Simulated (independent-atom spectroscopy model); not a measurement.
Peak areas are calculated for a homogeneous solid (computed cross sections, dipole angular factors, TPP-2M paths, tabulated binding energies of the elements, no chemical shifts). The TPP-2M gap parameter is set to 0, which shortens the paths if the solid is an insulator. Listed are full shells bound by more than 14 eV, with kinetic energy above 150 eV and area above 1 % of the strongest (a doublet is listed only if both partners pass the cuts on binding and kinetic energy, and then whole if its stronger partner passes 1 %); Auger lines and the 2s levels of N, O and F are left out, and shallow levels are bands in real solids. Conditions: photon energy 1486.7 eV, 90° between source and analyser; density 6.349 g/cm³.

Task: Every element of the compound shows at least one peak. Which elements are present, and in what ratio?

```
binding energy (eV)  relative intensity
               14.8                 3.0
               17.0                 1.5
               21.3                 5.5
               30.3                 1.6
               30.5                 1.2
               31.4                35.1
               33.6                27.7
               36.8                 5.8
               37.4                 2.0
               45.3                 2.6
               63.5                 3.2
               75.6                 2.8
               89.9                22.9
               92.6                15.9
              129.0                59.4
              178.6                18.3
              192.0                 8.9
              243.5                57.9
              247.4                23.1
              253.5                 7.6
              255.9                39.3
              265.6                10.7
              347.2                 9.2
              423.6                29.0
              490.4                11.2
              532.0                97.7
              594.1                 9.7
              780.5                96.9
              795.7                65.7
             1063.0                33.5
             1070.8                26.9
             1083.4               100.0
             1110.9                65.0
             1137.0                13.4
             1293.0                 7.7
```

In this model the signal per atom, relative to the largest, is 0.969 for the peak at 780.5, 1.00 for the peak at 1083.4, 0.269 for the peak at 1070.8, 0.579 for the peak at 243.5, 0.163 for the peak at 532.0.

Result: BaNaSmWO₆. Assignments: 14.8 Ba 5p3/2, 17.0 Ba 5p1/2, 21.3 Sm 5p, 30.3 Ba 5s, 30.5 Na 2p, 31.4 W 4f7/2, 33.6 W 4f5/2, 36.8 W 5p3/2, 37.4 Sm 5s, 45.3 W 5p1/2, 63.5 Na 2s, 75.6 W 5s, 89.9 Ba 4d5/2, 92.6 Ba 4d3/2, 129.0 Sm 4d, 178.6 Ba 4p3/2, 192.0 Ba 4p1/2, 243.5 W 4d5/2, 247.4 Sm 4p3/2, 253.5 Ba 4s, 255.9 W 4d3/2, 265.6 Sm 4p1/2, 347.2 Sm 4s, 423.6 W 4p3/2, 490.4 W 4p1/2, 532.0 O 1s, 594.1 W 4s, 780.5 Ba 3d5/2, 795.7 Ba 3d3/2, 1063.0 Ba 3p3/2, 1070.8 Na 1s, 1083.4 Sm 3d5/2, 1110.9 Sm 3d3/2, 1137.0 Ba 3p1/2, 1293.0 Ba 3s. Intensity over signal per atom gives Ba 96.9/0.969 ≈ 100, Sm 100.0/1.00 ≈ 100, Na 26.9/0.269 ≈ 100, W 57.9/0.579 ≈ 100, O 97.7/0.163 ≈ 600, in the ratio 1 : 1 : 1 : 1 : 6.
